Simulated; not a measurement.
LaPt3, DFT, LDA, PAW with the program's default frozen-core files, scalar-relativistic, run on 1 thread of Intel(R) Xeon(R) 6975P-C (Granite Rapids) on a shared host.

The cell comes from COD entry 2310234, which wasn't checked; take it as a given geometry. The listed cell was then made from it by scaling, straining or moving an atom.

Command: `dft run input.yaml --threads 1 --pin off --max-ram 4096MiB --backend cpu --events-out ev --progress --plain --runs-dir out`

```yaml
crystal:
  lattice:
    - [4.15599, 0.0, 0.0]
    - [0.0, 4.15599, 0.0]
    - [0.0, 0.0, 4.0745]
  atoms:
    - { symbol: La, position: [0.0, 0.0, 0.0] }
    - { symbol: Pt, position: [0.0, 0.5, 0.5] }
    - { symbol: Pt, position: [0.5, 0.0, 0.5] }
    - { symbol: Pt, position: [0.5, 0.5, 0.0] }
kpoints:
  mp_grid: { grid: [9, 9, 9] }
scf:
  occupations: { method: fermi_dirac, width: 0.05 }
hamiltonian:
  xc: lda
  pseudopotentials: { kind: paw }
output:
  forces: true
  stress: true
  eigenvalues: true
  efg: { contact_densities: true }
```

Q: How large is the problem that the program sets up?

A: 75 irreducible k-points, 1357 plane waves at Γ, 39 bands.

Q: Estimate the wall time and the peak memory.

A: 7 s of wall time for 7 SCF iterations, with a peak of 0.54 GiB. Times on shared machines scatter by tens of per cent.

Q: And the same cell and mesh by all-electron PAW (datasets made for this crystal), asked for forces, stress, eigenvalues, efg, on the same hardware?

A: 24 s, peak memory 1 GiB.
